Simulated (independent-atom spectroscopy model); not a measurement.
Model calculation of the angle-resolved photoelectron peak ratio of a uniform film on a substrate, with effective attenuation lengths from TPP-2M inelastic mean free paths (nominal band gaps) corrected for elastic scattering by the single-scattering albedo, Dirac-Hartree-Slater cross sections, magic-angle geometry in the dipole approximation. Angles are from the surface normal. Film In (6.7 g/cm³) on SiC (3.21 g/cm³), photon energy 1486.7 eV, peaks In 3d5/2 (film) and C 1s (substrate).

Attenuation lengths: 2.04 nm for the film peak in the film, 2.30 nm for the substrate peak in the film and 2.32 nm in the substrate.

Q: The model is R = R∞·[1 − exp(−d/(L_f cos θ))]/exp(−d/(L_s cos θ)), with L_f and L_s the lengths of the film and substrate peaks in the film, and R∞ = 8.452 the ratio of the two bulk signals. How thick is the film?

| emission angle (°) | film/substrate ratio |
| --- | --- |
| 0 | 6.34 |
| 10 | 6.47 |
| 20 | 6.86 |
| 30 | 7.62 |
| 40 | 8.96 |
| 45 | 10.0 |
| 50 | 11.4 |
| 55 | 13.5 |

A: d = 1.2 nm. At normal emission 1 − exp(−d/L_f) = 0.445 and exp(−d/L_s) = 0.593, which gives R ≈ 6.34.
